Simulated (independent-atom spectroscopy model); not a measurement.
Calculated: angle-resolved photoelectron peak ratio of a uniform film on a substrate, with effective attenuation lengths from TPP-2M inelastic mean free paths (nominal band gaps) corrected for elastic scattering by the single-scattering albedo, Dirac-Hartree-Slater cross sections, magic-angle geometry in the dipole approximation. Angles are from the surface normal. Film Zr (5.99 g/cm³) on MgO (3.58 g/cm³), photon energy 5414.7 eV, peaks Zr 2p3/2 (film) and Mg 1s (substrate).

Attenuation lengths: 4.96 nm for the film peak in the film, 6.22 nm for the substrate peak in the film and 7.19 nm in the substrate.

Question: The model is R = R∞·[1 − exp(−d/(L_f cos θ))]/exp(−d/(L_s cos θ)), with L_f and L_s the lengths of the film and substrate peaks in the film, and R∞ = 2.409 the ratio of the two bulk signals. How thick is the film?

| emission angle (°) | film/substrate ratio |
| --- | --- |
| 0 | 3.23 |
| 10 | 3.30 |
| 20 | 3.52 |
| 30 | 3.95 |
| 40 | 4.73 |
| 45 | 5.34 |
| 50 | 6.22 |
| 55 | 7.53 |

Answer: d = 4.8 nm. At normal emission 1 − exp(−d/L_f) = 0.620 and exp(−d/L_s) = 0.462, which gives R ≈ 3.23.
